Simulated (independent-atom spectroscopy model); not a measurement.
**SbPd₃: ion backscattering**

Material: SbPd₃, density 11.237 g/cm³ (from a DFT-relaxed cell). Calculated for a thin film: kinematic factor at the mean atomic weight, Rutherford cross section in the laboratory frame with L'Ecuyer screening, area = atoms × cross section. Energy loss, isotope splitting and nuclear resonances are left out, resolution is ideal, and atoms about as light as the ion give no peak.

Conditions: 0.1 MeV ¹H ions, scattering angle 150°.

```
energy (keV)  assignment  relative intensity  kinematic factor  cross section (b/sr)
        96.5          Pd               100.0            0.9653                   289
        97.0          Sb                40.4            0.9696                   351
```

Q: How do the shares of the listed intensity compare with the atomic fractions?

A: Pd: 71.2 % of the intensity, 75.0 % of the atoms; Sb: 28.8 % of the intensity, 25.0 % of the atoms. The Rutherford cross section grows roughly as Z².
